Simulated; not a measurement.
AlInSb2 (P-4m2) from a database of computed structures, relaxed with r2SCAN. The symmetry is P-4m2 (No. 115, tetragonal); conventional cell a = 4.498 Å, c = 6.359 Å, 32.16 Å³ an atom. Al is surrounded by 4 Sb at 2.69 Å; In is surrounded by 4 Sb at 2.82 Å; Sb is surrounded by 2 Al at 2.69 Å and 2 In at 2.82 Å.

The axes x, y and z are those of this cell:
```
CELL_PARAMETERS angstrom
4.49789 0.00000 0.00000
0.00000 4.49789 0.00000
0.00000 0.00000 6.35852
ATOMIC_POSITIONS crystal
Al 0.00000 0.00000 0.00000
In 0.50000 0.50000 0.50000
Sb 0.00000 0.50000 0.23303
Sb 0.50000 0.00000 0.76697
```

Unstrained: The PBE gap is direct at Γ: 0.462 eV. With r2SCAN the gap is 0.946 eV and direct, at Γ. The HSE06 gap is direct at Γ: 1.189 eV. Meshes: PBE 6×6×4, r2SCAN 6×6×4, HSE06 4×4×4. Strains are changes of length per length. After each strain the atoms were relaxed again with r2SCAN within the symmetry that the strain leaves, so tilts or polar shifts that break it weren't tested; points keep the names that they have in the unstrained zone. Spin-unpolarised throughout; all numbers are computed.

Question: Apply uniaxial +1.78 % along x, other directions held. How far does the gap move, against the unstrained cell?

Answer: PBE: the gap goes from 0.462 to 0.297 eV (-0.165 eV); with r2SCAN the top three valence levels at Γ, grouped 2+1 from the top over 165 meV, become 1+1+1 over 185 meV. r2SCAN: the gap goes from 0.946 to 0.767 eV (-0.179 eV). The r2SCAN energy rises by 2.8 meV an atom.

Spin-orbit coupling is left out, which matters wherever the heavy atoms make up the band edges.

The meshes of the hybrids are coarse, so their gaps aren't converged to the digits shown.

The splittings at Γ are without spin-orbit coupling, which exceeds them in such compounds, regroups them and changes the shifts of the gap.

Wall-clock times with 4 atoms in the input: PBE single point (2 runs), 3.7 to 11 s each; r2SCAN single point (2 runs), 8.8 to 25 s each; HSE06 single point, 83 s. They ran on 4 threads of Arm Neoverse N1 or Arm Neoverse V1. Launch command of the longest: `dft run input.yaml --threads 4 --pin off --max-ram 4608MiB --backend cpu --events-out ev --progress --plain --runs-dir out`. Each time covers all that its run computed. The hosts were shared, and the program was a development build.
